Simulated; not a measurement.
K₂PtBr₄ in space group P4/mmm (No. 123; K on 2e, Pt on 1a, Br on 4j) at seven volumes, DFT-PBEsol with PAW potentials, shape and atoms relaxed at each. One row is withheld.

```
V (Å³/atom)  P (GPa)  gap on the k-mesh (eV)
-----------  -------  ----------------------
30.133          1.49                    1.29
31.126          0.89                    1.34
32.119             ?                       ?
33.113          0.00                    1.43
34.106         -0.35                    1.47
35.100         -0.60                    1.51
36.093         -0.83                    1.54
```

Fit the shown pressures and predict the withheld one.

P = (3/2)B₀(x^(7/2) − x^(5/2))[1 + (3/4)(B′ − 4)(x − 1)] with x = (V₀/V)^(2/3). Least squares on the six rows gives V₀ = 33.095 Å³/atom, B₀ = 12.2 GPa, B′ = 5.64. At V = 32.119, x = 1.0202 and P = 0.40 GPa. The run itself gave 0.39 GPa.

Do the same for the gap.

A parabola in y = ln(V/V₀) gives E_g = 1.43 + (1.4)y + (-1)y² eV; at y = -0.0299 that is 1.39 eV. The run gave 1.39 eV.

The first step of the workflow began from a Materials Project structure, measured or hypothetical; the Crystallography Open Database copy checked does not list it. Its standing as an ambient phase is unchecked. Symmetry was held in the PBEsol relaxation; whether a distortion lowers the energy is not shown. The run is not spin-polarised. Scalar-relativistic: spin–orbit coupling is off unless named, which matters more the heavier the elements.

Potentials: the later of the program's two PAW sets.
